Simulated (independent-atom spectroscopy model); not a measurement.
**Data sheet for Nb₃Br₈ from an independent-atom model**

Density 5.027 g/cm³ (from a DFT-relaxed cell); formula mass 918 g/mol; mass fractions Nb 30.4 %, Br 69.6 %.

**Electron-excited X-ray lines.** Line intensities are computed for a thin foil, without absorption or detector efficiency. Only a fixed set of main lines is modelled (Kα, Kβ; from Sc Lℓ, Lη, Lα, Lβ1-4,6,15, Lγ1-3; from Gd Mα and Mβ, which are rough), and Siegbahn partners within 80 eV are merged at their weighted mean. Lines under 0.5 % are left out.

Conditions: 200 keV beam, spectrum up to 20 keV.

```
energy (keV)  assignment  relative intensity
       1.293       Br Lℓ                 4.3
       1.339       Br Lη                 1.6
       1.481    Br Lα1,2               100.0
       1.523      Br Lβ6                0.50
       1.526      Br Lβ1                43.0
       1.598    Br Lβ3,4                 5.8
       1.902       Nb Lℓ                 1.5
       2.166    Nb Lα1,2                39.4
       2.257      Nb Lβ1                14.2
       2.329    Nb Lβ3,4                 3.2
       2.367   Nb Lβ2,15                0.96
      11.908    Br Kα1,2                70.2
      13.290    Br Kβ1,3                10.7
      13.469      Br Kβ2                0.81
      16.521      Nb Kα2                 6.4
      16.615      Nb Kα1                12.2
      18.617    Nb Kβ1,3                 3.1
```

**Photoelectron survey.** Peak areas are calculated for a homogeneous solid (computed cross sections, dipole angular factors, TPP-2M paths, tabulated binding energies of the elements, no chemical shifts). The TPP-2M gap parameter is set to 0, which shortens the paths if the solid is an insulator. Listed are full shells bound by more than 14 eV, with kinetic energy above 150 eV and area above 1 % of the strongest (a doublet is listed only if both partners pass the cuts on binding and kinetic energy, and then whole if its stronger partner passes 1 %); Auger lines and the 2s levels of N, O and F are left out, and shallow levels are bands in real solids.

Conditions: photon energy 1486.7 eV, 54.7° between source and analyser.

| binding energy (eV) | assignment | relative intensity |
| --- | --- | --- |
| 27.0 | Br 4s | 6.1 |
| 30.8 | Nb 4p3/2 | 9.4 |
| 32.6 | Nb 4p1/2 | 4.9 |
| 56.4 | Nb 4s | 4.9 |
| 69.0 | Br 3d5/2 | 53.8 |
| 70.0 | Br 3d3/2 | 36.9 |
| 182.0 | Br 3p3/2 | 100.0 |
| 189.0 | Br 3p1/2 | 51.6 |
| 202.3 | Nb 3d5/2 | 53.6 |
| 205.0 | Nb 3d3/2 | 36.9 |
| 257.0 | Br 3s | 44.7 |
| 360.6 | Nb 3p3/2 | 56.3 |
| 376.1 | Nb 3p1/2 | 28.5 |
| 466.6 | Nb 3s | 21.2 |

**Electron mean free paths.** Calculated: TPP-2M for λ, Dirac partial waves of free atoms for elastic scattering, and the effective attenuation length L = λ(1 − 0.738 ω), ω being the single-scattering albedo. The TPP-2M gap parameter is set to 0, which shortens the paths if the solid is an insulator. Both formulas are extrapolated above 2 keV.

TPP-2M valence count per formula unit: 71; free-electron plasmon energy 18.0 eV.

```tsv
energy (eV)	inelastic λ (nm)	elastic (nm)	transport (nm)	albedo	attenuation length (nm)
100	0.513	0.403	1.45	0.262	0.414
200	0.701	0.585	1.65	0.298	0.547
445	1.16	0.865	2.85	0.289	0.912
500	1.26	0.915	3.14	0.286	0.992
951	2.02	1.27	6.32	0.242	1.66
1400	2.72	1.57	10.2	0.210	2.30
2000	3.60	1.92	16.4	0.180	3.12
10000	13.7	5.29	180	0.071	13.0
```

**Photon attenuation.** Calculated by the mixture rule from the Elam, Ravel and Sieber tables (narrow beam).

```tsv
hν (keV)	μ/ρ (cm²/g)	half-value layer (mm)	photo (%)	coherent (%)	incoherent (%)
2.41	2115	0.000652	99.8	0.2	0.0
10	58.62	0.0235	96.5	3.3	0.1
14.1	100.8	0.0137	98.6	1.3	0.1
30	20.30	0.0679	97.2	2.3	0.6
50	4.987	0.277	93.4	4.2	2.4
140.5	0.3687	3.74	60.1	9.3	30.6
143	0.3559	3.87	59.1	9.3	31.6
150	0.3240	4.26	56.3	9.4	34.4
356	0.1070	12.9	13.8	5.5	80.7
511	0.08370	16.5	6.8	3.5	89.8
```
